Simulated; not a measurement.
An input:

Input:
```yaml
crystal:
  lattice:
    - [3.995753356, 0.0, 0.0]
    - [-1.997876678, 3.4604239136, 0.0]
    - [0.0, 0.0, 6.598769338]
  atoms:
    - { symbol: Ge, position: [0.6666666667, 0.3333333333, 0.0629515279] }
    - { symbol: Ge, position: [0.3333333333, 0.6666666667, 0.9370484721] }
    - { symbol: Ge, position: [0.3333333333, 0.6666666667, 0.5629515279] }
    - { symbol: Ge, position: [0.6666666667, 0.3333333333, 0.4370484721] }
kpoints:
  mp_grid: { grid: [8, 8, 4] }
  band_path:
    path:
      - [[0.0, 0.0, 0.0], [0.5, 0.0, 0.0], [0.3333333333, 0.3333333333, 0.0], [0.0, 0.0, 0.0], [0.0, 0.0, 0.5], [0.5, 0.0, 0.5], [0.3333333333, 0.3333333333, 0.5], [0.0, 0.0, 0.5]]  # Γ-M-K-Γ-A-L-H-A
      - [[0.5, 0.0, 0.5], [0.5, 0.0, 0.0]]  # L-M
      - [[0.3333333333, 0.3333333333, 0.5], [0.3333333333, 0.3333333333, 0.0]]  # H-K
      - [VBM, CBM]
    npoints: 12
hamiltonian:
  xc: r2scan
  pseudopotentials: { kind: paw }
scf:
  n_extra_bands: 8
  convergence: { dr2_threshold: 0.0000000001 }
  occupations: { method: fixed }
checkpoint: { write: static.run }
output:
  forces: true
  stress: true
  eigenvalues: true
  cutoff_correction: 700 eV
  dos:
    e_range: [-15.0, 12.0]
    de: 0.05
    nscf_kmesh: { grid: [12, 12, 7] }
    projected: { site_lists: { cell: [Ge] } }
```

Task: How many symmetry operations and irreducible k-points will the run report?

Result: 24 operations, 30 of 256 k-points.

Task: With a cutoff of 500 eV, how many plane waves at Γ?

Result: 2311.

It took very roughly 60 core-seconds on shared server cores.

Space group P6_3/mmc. The workflow started from a Materials Project entry (that database holds measured and hypothetical structures alike); the Crystallography Open Database copy checked does not list it. It is not the phase usual at ambient conditions (space group No. 227). The r²SCAN relaxation kept the symmetry of its start; of distortions, only those at the zone centre were tested.

Potentials: the later of the program's two PAW sets.

The program is a plane-wave DFT code.
